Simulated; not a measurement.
C:
```cif
data_C16
_chemical_formula_sum 'C16'
_space_group_name_H-M_alt 'C2/c'
_space_group_IT_number 15
_space_group_name_Hall '-C 2yc'
_cell_length_a 4.64999
_cell_length_b 9.16180
_cell_length_c 3.60158
_cell_angle_alpha 90.000
_cell_angle_beta 115.366
_cell_angle_gamma 90.000
loop_
_atom_site_label
_atom_site_type_symbol
_atom_site_symmetry_multiplicity
_atom_site_Wyckoff_symbol
_atom_site_fract_x
_atom_site_fract_y
_atom_site_fract_z
_atom_site_occupancy
C1 C 8 f 0.02047 0.19683 0.05196 1
C2 C 8 f 0.24075 0.33109 0.12324 1
```
(The calculation used a cell of 8 atoms; values per cell refer to that cell.)

Relaxed at zero pressure with r²SCAN (plane waves, PAW).

Problem. The volume is raised by 9 % and shape and atoms relax at that volume. What pressure results, and how do the axes share the change?

Solution. -0.8 GPa; a 0.2 %, b 8.7 %, c 0.1 %; the energy rises by 2 meV/atom.

Problem. The gap sampled on the k-mesh is 0.42 eV before. And after?

Solution. 0.56 eV.

Problem. Give the new structure.

Solution. 
Space group C2/c (No. 15); a = 4.6591 Å, b = 9.9560 Å, c = 3.6044 Å, α = 90.00°, β = 115.33°, γ = 90.00°

| atom | site | symmetry | x | y | z |
|---|---|---|---|---|---|
| C | 8f | 1 | 0.0207 | 0.2012 | 0.0520 |
| C | 8f | 1 | 0.2413 | 0.3246 | 0.1237 |

The phase is kept; no other phase was compared at this pressure.

The start of the workflow was typed in or built on a structure type; neither database checked (COD, Materials Project) lists it. It is not the phase usual at ambient conditions (space group No. 194, 227). Symmetry was held in the r²SCAN relaxation; its stability against distortions is not shown here. The volume moved by 103 % from the start of the relaxation.

Potentials: the earlier of the program's two PAW sets. The files were generated under PBE; for other functionals the program regenerates the frozen cores, and for LDA and PBEsol the local potential too.
